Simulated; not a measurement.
Al2ZnO4:
```
Al2ZnO4
1.0
    0.00000     4.00281     4.00281
    4.00281     0.00000     4.00281
    4.00281     4.00281     0.00000
Zn Al O
2 4 8
Direct
  0.25000   0.25000   0.25000
  0.00000   0.00000   0.00000
  0.62500   0.62500   0.62500
  0.12500   0.62500   0.62500
  0.62500   0.62500   0.12500
  0.62500   0.12500   0.62500
  0.38873   0.38873   0.38873
  0.41618   0.86127   0.86127
  0.38873   0.38873   0.83382
  0.86127   0.41618   0.86127
  0.83382   0.38873   0.38873
  0.86127   0.86127   0.86127
  0.38873   0.83382   0.38873
  0.86127   0.86127   0.41618
```

Relaxed with LDA. Special points in fractions of this cell's reciprocal vectors: Γ (0.000, 0.000, 0.000); X (0.500, 0.000, 0.500); U (0.625, 0.250, 0.625); K (0.375, 0.375, 0.750); L (0.500, 0.500, 0.500); W (0.500, 0.250, 0.750).

List the band energies nearest the valence-band maximum at these points for LDA (plane waves, PAW).

In eV from the valence-band maximum; about four levels below and three above (degenerate sets whole), none deeper than 8.9 eV; points with the same levels are listed once.

```tsv
k	below	above
Γ	-0.54 -0.54 -0.54 0.00 0.00 0.00	4.26 7.48 7.80 7.80 7.80
X	-0.76 -0.76 -0.56 -0.56	7.06 7.06 9.03 9.03
U	-0.97 -0.83 -0.71 -0.34	7.02 7.15 8.40
L	-0.42 -0.42 -0.33 -0.33	6.37 6.58 8.51
W	-0.74 -0.74 -0.64 -0.64	7.16 7.16 8.68 8.68
```

Space group Fd-3m (spinel). The LDA relaxation kept the symmetry of its start; phonons on a q-mesh show no instability.

Potentials: the later of the program's two PAW sets.
